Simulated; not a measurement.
# Is this Fe₃Co₂ stable against decomposition?

Method: DFT PBE, scalar-relativistic, plane waves, PAW. All cells share a 420 eV cutoff and Γ-centred k meshes spaced at most about 0.3 Å⁻¹ (about 0.25 or finer for metals, 2π included). Spin is collinear.

Formation energies are uncorrected and refer to the elements' standard structures at the same level.

All energies are static (0 K, no zero-point motion). The magnetic state reached may not be the lowest.

The competitors are the elements and 8 reference phases of this chemical system (from databases or known types: Fe13Co3, Fe15Co, Fe3Co, Fe5Co3, Fe7Co, Fe9Co7, FeCo, FeCo3), relaxed at the same level; other known phases may be missing.

The candidate was reached from: Fe and Co ordered on hcp sites, changed on relaxing.

```cif
data_structure
_symmetry_space_group_name_H-M 'P-3m1'
_symmetry_Int_Tables_number 164
_cell_length_a 2.4833
_cell_length_b 2.4833
_cell_length_c 20.5269
_cell_angle_alpha 90.000
_cell_angle_beta 90.000
_cell_angle_gamma 120.000
_cell_volume 109.63
loop_
_atom_site_label
_atom_site_type_symbol
_atom_site_symmetry_multiplicity
_atom_site_Wyckoff_symbol
_atom_site_fract_x
_atom_site_fract_y
_atom_site_fract_z
_atom_site_occupancy
Fe1 Fe 2 d 0.33333 0.66667 0.24295 1
Fe2 Fe 2 d 0.33333 0.66667 0.65190 1
Co1 Co 2 d 0.33333 0.66667 0.45112 1
Fe3 Fe 2 d 0.33333 0.66667 0.85303 1
Co2 Co 2 d 0.33333 0.66667 0.04990 1
```

Question: Into what would it decompose?

Answer: Its formation energy is 0.089 eV/atom. The lowest competing mixture at this composition is this:

```json
{"phase": "Fe5Co3", "space group": "Im-3m (No. 229)", "source": "Materials Project", "share of atoms": "0.6000", "ΔE_f (eV/atom)": "-0.067"}
{"phase": "Fe9Co7", "space group": "Pm-3m (No. 221)", "source": "Materials Project", "share of atoms": "0.4000", "ΔE_f (eV/atom)": "-0.067"}
```

The mixture lies at -0.067 eV/atom, and the candidate lies 156 meV/atom above it. The candidate matches no cell in the subsets of the Crystallography Open Database and the Materials Project at hand. It is metastable at best. Whether it is a true minimum wasn't tested by phonons. It carries opposed, unequal moments (Fe +2.0, Co +1.7, Fe -1.3, Co -1.5 μB) on the magnetic atoms, averaged by element; signs in the order of the file + + + + + + − − − −.
